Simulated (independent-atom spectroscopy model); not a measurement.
Simulated: angle-resolved photoelectron peak ratio of a uniform film on a substrate, with effective attenuation lengths from TPP-2M inelastic mean free paths (nominal band gaps) corrected for elastic scattering by the single-scattering albedo, Dirac-Hartree-Slater cross sections, magic-angle geometry in the dipole approximation. Angles are from the surface normal. Film Al (2.43 g/cm³) on Si (2.33 g/cm³), photon energy 9251.7 eV, peaks Al 1s (film) and Si 1s (substrate).

Attenuation lengths: 12.8 nm for the film peak in the film, 12.4 nm for the substrate peak in the film and 12.1 nm in the substrate.

Question: The model is R = R∞·[1 − exp(−d/(L_f cos θ))]/exp(−d/(L_s cos θ)), with L_f and L_s the lengths of the film and substrate peaks in the film, and R∞ = 0.8535 the ratio of the two bulk signals. How thick is the film?

| emission angle (°) | film/substrate ratio |
| --- | --- |
| 0 | 0.336 |
| 10 | 0.342 |
| 20 | 0.362 |
| 30 | 0.400 |
| 40 | 0.465 |
| 45 | 0.514 |
| 50 | 0.580 |
| 55 | 0.674 |

Answer: d = 4.2 nm. At normal emission 1 − exp(−d/L_f) = 0.280 and exp(−d/L_s) = 0.712, which gives R ≈ 0.336.
